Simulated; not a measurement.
Ti6O in space group P-31c (No. 163; Ti on 12i, O on 2d), DFT-PBE with PAW potentials, all energies at zero smearing, with the estimated change up to a 700 eV cutoff added, with one set of potentials and settings (totals compare only within such a set). Cell of 14 atoms (12 Ti, 2 O): -31137.483 eV.

| element | reference phase | E (eV/atom) |
|---|---|---|
| Ti | P6/mmm, 3 atoms in the cell | -2499.6763 |
| O | C2/m, 4 atoms in the cell, spin-polarised | -565.0042 |

Formation energy per atom, worked out: (-31137.483 − 12×(-2499.6763) − 2×(-565.0042))/14 = -0.811 eV/atom (-78 kJ per mol of atoms), at 0 K, without zero-point energy or fitted corrections.

The first step of the workflow began from a Materials Project structure, measured or hypothetical; the Crystallography Open Database files this formula in space group No. 163, but the cells were not matched. Whether it is the stable phase at ambient conditions was not checked. The cell was relaxed with PBE under the symmetry of its start; whether a distortion lowers the energy is not shown. No spin polarisation was allowed. The references are the lowest solids computed at this level, not always the standard phases (solids in place of the gases).

Potentials: the earlier of the program's two PAW sets.
